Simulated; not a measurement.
Starting cell, CaTiO3 (cubic perovskite):

```xyz
10
Lattice="7.6819 0.0000 0.0000 3.8410 3.8410 0.0000 0.0000 0.0000 3.8410" Properties=species:S:1:pos:R:3 pbc="T T T"
Ca     0.0000     0.0000     0.0000
Ca     3.8410     0.0000     0.0000
Ti     1.9205     1.9205     1.9205
Ti     5.7615     1.9205     1.9205
O      7.6819     1.9205     1.9205
O      3.8410     1.9205     1.9205
O      1.9205     1.9205     0.0000
O      5.7615     1.9205     0.0000
O      1.9205     0.0000     1.9205
O      5.7615     0.0000     1.9205
```

A phonon eigenvector at M = (0.5, 0.5, 0.0) is frozen into this cell: atom i moves by Q times the vector below, so Q is the largest atomic displacement, in Å. The cell is held. (q is in reciprocal vectors of the primitive cell; the cell shown is doubled to hold the pattern.)

```json
[
 {"atom": "O5", "x": "1.000", "y": "0.000", "z": "0.000"},
 {"atom": "O6", "x": "-1.000", "y": "0.000", "z": "0.000"},
 {"atom": "O9", "x": "0.000", "y": "-1.000", "z": "0.000"},
 {"atom": "O10", "x": "0.000", "y": "1.000", "z": "0.000"}
]
```

Atoms not listed stay in place.

Computed with PBEsol (plane waves to 420 eV, PAW, scalar-relativistic). k mesh 9×9×9 (Γ-centred), Fermi-Dirac smearing 0.05 eV. CaTiO3 is run without spin polarisation. CaTiO3 was relaxed with its symmetry unable to fall. This is a high-temperature form of CaTiO3.

```json
[
 {"Q (Å)": "-0.100", "−dE/dQ from forces (eV/Å)": "8.805"},
 {"Q (Å)": "-0.083", "−dE/dQ from forces (eV/Å)": "7.082"},
 {"Q (Å)": "-0.067", "−dE/dQ from forces (eV/Å)": "5.489"},
 {"Q (Å)": "-0.050", "−dE/dQ from forces (eV/Å)": "4.007"},
 {"Q (Å)": "-0.033", "−dE/dQ from forces (eV/Å)": "2.616"},
 {"Q (Å)": "-0.017", "−dE/dQ from forces (eV/Å)": "1.292"},
 {"Q (Å)": "0.000", "−dE/dQ from forces (eV/Å)": "0.000"},
 {"Q (Å)": "0.017", "−dE/dQ from forces (eV/Å)": "-1.292"},
 {"Q (Å)": "0.033", "−dE/dQ from forces (eV/Å)": "-2.616"},
 {"Q (Å)": "0.050", "−dE/dQ from forces (eV/Å)": "-4.007"},
 {"Q (Å)": "0.067", "−dE/dQ from forces (eV/Å)": "-5.489"},
 {"Q (Å)": "0.083", "−dE/dQ from forces (eV/Å)": "-7.082"},
 {"Q (Å)": "0.100", "−dE/dQ from forces (eV/Å)": "-8.805"}
]
```

Problem. What harmonic wavenumber does the curvature at Q = 0 give?

Solution. 573 cm⁻¹. E″ = 77.15 eV/Å², M = Σ mᵢ|uᵢ|² = 64.0 u, ν̃ = 521.5·√(|E″|/M).

(A displaced cell: forces are minus the slopes of the energy, force constants its curvatures, and phonons follow from these.)
